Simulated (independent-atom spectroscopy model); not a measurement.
Ion backscattering of Ba₂NiOsO₆

Material: Ba₂NiOsO₆, density 7.398 g/cm³ (from a DFT-relaxed cell). Simulated ion backscattering from a thin film (Rutherford cross sections with L'Ecuyer screening, mean atomic weights, no energy loss or resonances); ideal resolution, and atoms about as light as the ion give no peak.

Conditions: 3 MeV ⁷Li ions, scattering angle 170°.

```tsv
energy (keV)	assignment	relative intensity	kinematic factor	cross section (b/sr)
463	O	4.1	0.1544	0.0552
1862	Ni	12.3	0.6208	0.998
2449	Ba	100.0	0.8163	4.06
2591	Os	91.8	0.8637	7.46
```
